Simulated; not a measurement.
Relaxed-ion elastic tensor of SiO₂ in space group Fd-3m (No. 227; Si on 8a, O on 16c) in GPa (Voigt order), PBEsol in a plane-wave PAW code; density 1.95 g/cm³, 17.09 Å³ per atom.

```
 188   130   130   0.0   0.0   0.0
 130   188   130   0.0   0.0   0.0
 130   130   188   0.0   0.0   0.0
 0.0   0.0   0.0  80.5   0.0   0.0
 0.0   0.0   0.0   0.0  80.5   0.0
 0.0   0.0   0.0   0.0   0.0  80.5
```

Q: Is the crystal mechanically stable?

A: Yes: the smallest eigenvalue of C is 57.8 GPa.

Q: Work out the Voigt, Reuss and Hill averages.

A: K_V = 149, K_R = 149, K_H = 149; G_V = 59.8, G_R = 47.0, G_H = 53.4 GPa.

Q: Give Young's modulus, Poisson's ratio, Pugh's ratio and the universal anisotropy index.

A: E = 9KG/(3K + G) = 143 GPa; ν = 0.34; K/G = 2.79 (ductile by the Pugh limit of 1.75); A_U = 5G_V/G_R + K_V/K_R − 6 = 1.37.

Q: Estimate the sound speeds and the Debye temperature.

A: v_l = √((K + 4G/3)/ρ) = 10600 m/s, v_t = √(G/ρ) = 5240 m/s, mean 5880 m/s; Θ = (h/k)(3n/4πV)^(1/3) v_m = 680 K.

Q: Give the Zener ratio and Young's modulus along [100], [110] and [111].

A: A = 2C44/(C11 − C12) = 2.78; 1/E = S11 − 2(S11 − S12 − S44/2)Γ with Γ = 0, 1/4, 1/3 gives 81.4, 148, 205 GPa.

Q: Solve the Christoffel equation for the three sound speeds along [100], [110], [111].

A: Eigenvalues of C_ijkl n_j n_l equal ρv². In km/s, slowest first: [100] 6.43, 6.43, 9.82; [110] 3.85, 6.43, 11.09; [111] 4.87, 4.87, 11.48.

This is a known high-temperature phase of the composition, computed here at zero pressure and temperature. Symmetry was held in the PBEsol relaxation. At this level the phase is dynamically unstable (imaginary phonons).

Potentials: the later of the program's two PAW sets.
